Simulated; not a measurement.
ZrO₂ in space group P4_2/nmc (No. 137; Zr on 2a, O on 4d) under volume change, plane-wave PAW PBEsol, shape and atoms relaxed at each volume.

```csv
V (Å³/atom),E − E(relaxed) (meV/atom),P (GPa),gap on the k-mesh (eV)
10.089,63.4,22.53,3.85
10.421,26.2,13.54,3.94
10.754,6.1,6.11,3.99
11.087,0.0,0.00,4.01
11.419,5.3,-4.96,3.99
11.752,19.9,-8.93,3.97
12.084,41.8,-12.02,3.97
```

Task: What does a third-order Birch–Murnaghan fit give for V₀, B₀ and B′?

Result: V₀ = 11.09 Å³/atom, B₀ = 181 GPa, B′ = 5.9.

This is a known high-temperature phase of the composition, computed here at zero temperature. The cell was relaxed with PBEsol under the symmetry of its start; whether a distortion lowers the energy is not shown. The run is not spin-polarised. Scalar-relativistic: spin–orbit coupling is off unless named, which matters more the heavier the elements.

Potentials: the later of the program's two PAW sets.
